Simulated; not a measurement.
HfO₂:
```
HfO2
1.0
    5.09648     0.00000     0.00000
    0.00000     5.17804     0.00000
   -0.88063     0.00000     5.19682
Hf O
4 8
Direct
  0.27715   0.45704   0.70818
  0.72285   0.54296   0.29182
  0.72285   0.95704   0.79182
  0.27715   0.04296   0.20818
  0.44714   0.74181   0.98002
  0.55286   0.25819   0.01998
  0.55286   0.24181   0.51998
  0.44714   0.75819   0.48002
  0.07128   0.33744   0.34077
  0.92872   0.66256   0.65923
  0.92872   0.83744   0.15923
  0.07128   0.16256   0.84077
```

Relaxed with PBEsol. Special points in fractions of this cell's reciprocal vectors: Γ (0.000, 0.000, 0.000); Z (0.000, 0.500, 0.000); D (0.000, 0.500, 0.500); B (0.000, 0.000, 0.500); A (-0.500, 0.000, 0.500); E (-0.500, 0.500, 0.500); C2 (-0.500, 0.500, 0.000); Y2 (-0.500, 0.000, 0.000).

Problem. List the band energies nearest the valence-band maximum at these points for PBEsol with spin–orbit coupling (plane waves, PAW).

Solution. In eV from the valence-band maximum; about four levels below and three above (degenerate sets whole), none deeper than 8.9 eV; points with the same levels are listed once.

```
k                     below                above
--  -----------------------  -------------------
Γ     -0.17 -0.17 0.00 0.00  4.44 4.44 5.08 5.08
Z   -0.45 -0.45 -0.45 -0.45  4.94 4.94 4.94 4.94
D   -0.65 -0.65 -0.59 -0.59  4.86 4.86 4.90 4.90
B   -0.48 -0.48 -0.48 -0.48  4.68 4.68 4.68 4.68
A   -0.48 -0.48 -0.48 -0.48  4.31 4.31 4.31 4.31
E   -0.76 -0.76 -0.67 -0.67  4.49 4.49 4.53 4.53
C2  -0.63 -0.63 -0.63 -0.63  4.68 4.68 4.68 4.68
Y2  -0.41 -0.41 -0.10 -0.10  3.97 3.97 5.06 5.06
```

Space group P2_1/c. The PBEsol relaxation kept the symmetry of its start. No spin polarisation was allowed.

Potentials: the earlier of the program's two PAW sets. The files were generated under PBE; for other functionals the program regenerates the frozen cores, and for LDA and PBEsol the local potential too.
